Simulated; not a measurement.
P:
```
P
1.0
   -2.99559     2.99559     2.99559
    2.99559    -2.99559     2.99559
    2.99559     2.99559    -2.99559
P
4
Cartesian
  2.24669   0.74890  -0.74890
  0.74890  -0.74890   2.24669
 -0.74890   2.24669   0.74890
  0.74890   0.74890   0.74890
```

Relaxed with r²SCAN. Special points in fractions of this cell's reciprocal vectors: Γ (0.000, 0.000, 0.000); H (0.500, -0.500, 0.500); N (0.000, 0.000, 0.500); P (0.250, 0.250, 0.250).

Question: List the band energies nearest the Fermi level at these points for r²SCAN (plane waves, PAW).

Answer: In eV from the Fermi level; about four levels below and three above (degenerate sets whole), none deeper than 8.9 eV; points with the same levels are listed once.

```tsv
k	below	above
Γ	-6.49 -6.49 -3.14 -3.14 -3.14	1.69 1.92 1.92 1.92
H	-1.42 -1.12 -1.12 -1.12	2.06 2.06 2.06
N	-2.33 -1.88 -0.30 -0.09	2.04 3.06 4.40
P	-3.11 -3.11 -1.40 -1.40	2.05 2.05 3.01 3.01
```

Space group I4_132. The start of the workflow was typed in or built on a structure type; neither database checked (COD, Materials Project) lists it. It is not the phase usual at ambient conditions (space group No. 64). The r²SCAN relaxation kept the symmetry of its start; whether a distortion lowers the energy is not shown. The volume moved by 28 % from the start of the relaxation.

Potentials: the earlier of the program's two PAW sets. The files were generated under PBE; for other functionals the program regenerates the frozen cores, and for LDA and PBEsol the local potential too.
